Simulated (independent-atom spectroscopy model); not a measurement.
X-ray reflectivity of CuO / InSb / ZnSe / Si

Model calculation of the specular X-ray reflectivity by Parratt recursion with Névot-Croce roughness and Henke factors; no beam divergence or background; θ is the grazing angle of incidence, not 2θ. Photon energy 8047.8 eV; layers from the top.

```
layer  density (g/cm³)  thickness (nm)  roughness of its top (nm)
  CuO             6.21            42.8                       0.26
 InSb             5.36            4.79                       0.91
 ZnSe             4.51            8.26                       0.77
   Si             2.33       substrate                        0.9
```

```tsv
θ (°)	log₁₀ R
0.07	0.00
0.09	0.00
0.11	-0.01
0.13	-0.01
0.15	-0.01
0.17	-0.01
0.19	-0.01
0.21	-0.01
0.23	-0.01
0.25	-0.02
0.27	-0.02
0.29	-0.03
0.31	-0.04
0.33	-0.07
0.35	-0.52
0.37	-0.59
0.39	-1.09
0.41	-1.06
0.43	-1.03
0.45	-1.74
0.47	-1.39
0.49	-1.34
0.51	-1.91
0.53	-1.84
0.55	-1.66
0.57	-1.96
0.59	-2.13
0.61	-1.99
0.63	-2.17
0.65	-2.31
0.67	-2.16
0.69	-2.27
0.71	-2.61
0.73	-2.47
0.75	-2.34
0.77	-2.53
0.79	-2.80
0.81	-2.67
0.83	-2.62
0.85	-2.75
0.87	-2.83
0.89	-2.86
0.91	-2.96
0.93	-2.95
0.95	-2.86
0.97	-2.96
0.99	-3.26
1.01	-3.18
1.03	-2.96
1.05	-3.04
```

The reflectivity stays below one half from 0.35° on. Away from its ends the grid shows 9 minima deeper than 0.02 in log₁₀ R, and log₁₀ R is -3.0 at 1.05°. Above the critical angle this step would barely resolve the fastest fringes.
